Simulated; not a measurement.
According to r²SCAN in a plane-wave PAW code, ZrO2 in the orthorhombic phase (Pca2_1; Zr on 4a, O on 4a, O on 4a) relaxes to a = 5.287 Å, b = 5.073 Å, c = 5.098 Å. O on 4a has 3 nearest neighbours from 2.04 Å (trigonal planar). Against the elements it lies at -3703 meV/atom, with no fitted shifts.

It is gapped at this level: 4.40 eV (indirect). The screened hybrid HSE06 puts the gap at 5.50 eV. Gap from r²SCAN with spin–orbit coupling: 4.38 eV. The electron mass is 1.2, 2.3, 3.7 mₑ (principal values). The hole mass is 1.0, 2.0, 13 mₑ (principal values).

Bader charges are Zr +2.69, O -1.35 to -1.34 e.

The r²SCAN relaxation kept the symmetry of its start. The run is not spin-polarised. The references are the lowest solids computed at this level, not always the standard phases (solids in place of the gases). Spin–orbit coupling is left out wherever it is not named.

Potentials: the later of the program's two PAW sets.
